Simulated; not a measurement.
Q: Band gap from PBEsol minus that from r²SCAN (eV), each on its own relaxed cell (plane waves, PAW; no spin–orbit coupling, no Hubbard U), over 20 phases of the class «oxides of main-group metals» (zinc and cadmium counted among them): what sign and size do you expect?

A: Mean -0.73 eV, median -0.69 eV, mean absolute 0.73 eV; eight in ten lie between -1.11 and -0.43 eV, and 0 % are above zero.

Some cases that may be named, with their rank among the 20 from the lowest: SiO2, rutile -1.16 eV (rank 1); MgO, rock salt -1.07 eV (rank 4); MgZn2O3, P-3m1 (Mg on 1a, Zn on 2d, O on 2d, O on 1b) -0.74 eV (rank 9); CsPH2O4, P2_1 (Pearson symbol mP16) -0.68 eV (rank 11); ZnCdO2, P3m1 (Zn on 1a, Cd on 1c, O on 1c, O on 1a) -0.43 eV (rank 18); ZnPbO3, R3c (Zn on 6a, Pb on 6a, O on 18b) -0.23 eV (rank 20). Where PBEsol closes the gap, the difference is only minus the r²SCAN gap, so a small value in a narrow-gap oxide need not mean that the two functionals agree well.

The phases are those computed here (of each formula those with measured values and the lowest at some level), not a balanced benchmark, and neither functional is the truth. Pairs that end in unlike spin orders or unlike minima (c/a over 6 % apart, 30 % for weakly bound crystals), magnets with 4f shells, solids of gases and phases set aside for tests are left out.

Not the usual ambient phase: SiO2, rutile. Standing as an ambient phase not checked: CsPH2O4, P2_1 (Pearson symbol mP16); MgZn2O3, P-3m1 (Mg on 1a, Zn on 2d, O on 2d, O on 1b); ZnCdO2, P3m1 (Zn on 1a, Cd on 1c, O on 1c, O on 1a); ZnPbO3, R3c (Zn on 6a, Pb on 6a, O on 18b). Perhaps ordered models of mixed-site phases: MgZn2O3, P-3m1 (Mg on 1a, Zn on 2d, O on 2d, O on 1b); ZnCdO2, P3m1 (Zn on 1a, Cd on 1c, O on 1c, O on 1a). All cells were relaxed under the symmetry of their starts (and spin orders); stability against distortions was not tested throughout. Scalar-relativistic: spin–orbit coupling is off unless named, which matters more the heavier the elements.

Potentials: the later of the program's two PAW sets.

The program is a plane-wave DFT code.
